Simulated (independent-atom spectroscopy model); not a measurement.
**X-ray reflectivity of WO₃ / Ti / GaN**

Calculated: specular X-ray reflectivity by Parratt recursion with Névot-Croce roughness and Henke factors; no beam divergence or background; θ is the grazing angle of incidence, not 2θ. Photon energy 6930.3 eV; layers from the top.

```tsv
layer	density (g/cm³)	thickness (nm)	roughness of its top (nm)
WO₃	6.46	22	0.34
Ti	4.14	3.62	0.94
GaN	6.15	substrate	0.78
```

```tsv
θ (°)	log₁₀ R
0.09	-0.02
0.13	-0.02
0.17	-0.03
0.21	-0.04
0.25	-0.06
0.29	-0.08
0.33	-0.11
0.37	-0.23
0.41	-0.48
0.45	-1.16
0.49	-1.32
0.53	-1.20
0.57	-1.56
0.61	-2.27
0.65	-1.96
0.69	-1.79
0.73	-2.00
0.77	-2.57
0.81	-2.73
0.85	-2.38
0.89	-2.35
0.93	-2.62
0.97	-3.07
1.01	-3.03
1.05	-2.83
1.09	-2.86
1.13	-3.09
1.17	-3.33
1.21	-3.30
1.25	-3.24
1.29	-3.31
1.33	-3.47
1.37	-3.56
1.41	-3.54
1.45	-3.58
1.49	-3.70
1.53	-3.80
1.57	-3.80
1.61	-3.78
1.65	-3.85
1.69	-4.01
1.73	-4.10
1.77	-4.05
1.81	-4.02
1.85	-4.10
1.89	-4.25
1.93	-4.35
1.97	-4.31
2.01	-4.28
2.05	-4.34
```

The reflectivity stays below one half from 0.41° on. Away from its ends the grid shows 8 minima deeper than 0.02 in log₁₀ R, and log₁₀ R is -4.3 at 2.05°.
